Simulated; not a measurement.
K$_{3}$AuO:
```cif
data_AuK3O
_chemical_formula_sum 'K3 Au1 O1'
_space_group_name_H-M_alt 'P 1'
_space_group_IT_number 1
_cell_length_a 5.22439
_cell_length_b 5.22439
_cell_length_c 5.22439
_cell_angle_alpha 90.000
_cell_angle_beta 90.000
_cell_angle_gamma 90.000
loop_
_space_group_symop_operation_xyz
  'x, y, z'
loop_
_atom_site_label
_atom_site_type_symbol
_atom_site_fract_x
_atom_site_fract_y
_atom_site_fract_z
_atom_site_occupancy
K1 K 0.00000 0.50000 0.50000 1
K2 K 0.50000 0.00000 0.50000 1
K3 K 0.50000 0.50000 0.00000 1
Au1 Au 0.00000 0.00000 0.00000 1
O1 O 0.50000 0.50000 0.50000 1
```

Relaxed with r²SCAN. DFT-r²SCAN with PAW potentials gives a gap of 0.72 eV.

### Question
What gap does HSE06 give on the same cell (PAW)?

### Answer
1.45 eV, 0.74 eV more. The hybrid was solved on a coarser mesh and at special points; its gap is the smallest among all of these.

```csv
k,v1 r²SCAN,c1 r²SCAN,v1 HSE06,c1 HSE06
Γ,0.00,3.95,(withheld),(withheld)
R,-0.87,2.28,(withheld),(withheld)
M,-0.15,1.62,(withheld),(withheld)
X,-0.06,0.72,-0.06,1.45
```

### Question
Top valence (v1) and lowest conduction level (c1) in eV from each method's valence maximum (which need not be a listed point): supply the withheld HSE06 values.

### Answer

- R, v1 HSE06: -0.93
- R, c1 HSE06: 3.09
- M, v1 HSE06: -0.16
- M, c1 HSE06: 2.41
- Γ, v1 HSE06: 0.00
- Γ, c1 HSE06: 4.86

Cost on shared cores: the r²SCAN run (SCF on a 6×6×6 mesh, then bands and DOS) about 70 core-seconds (a rough figure), the HSE06 run (SCF on 3×3×3, then a few points) roughly 80 core-seconds; the tasks are unlike.

Space group Pm-3m (anti-perovskite). The first step of the workflow began from a Materials Project structure, measured or hypothetical; the Crystallography Open Database files this formula in space group No. 221, but the cells were not matched. Whether it is the stable phase at ambient conditions was not checked. The r²SCAN relaxation kept the symmetry of its start; its stability against distortions is not shown here. Spin–orbit coupling is left out wherever it is not named.

Potentials: the later of the program's two PAW sets.
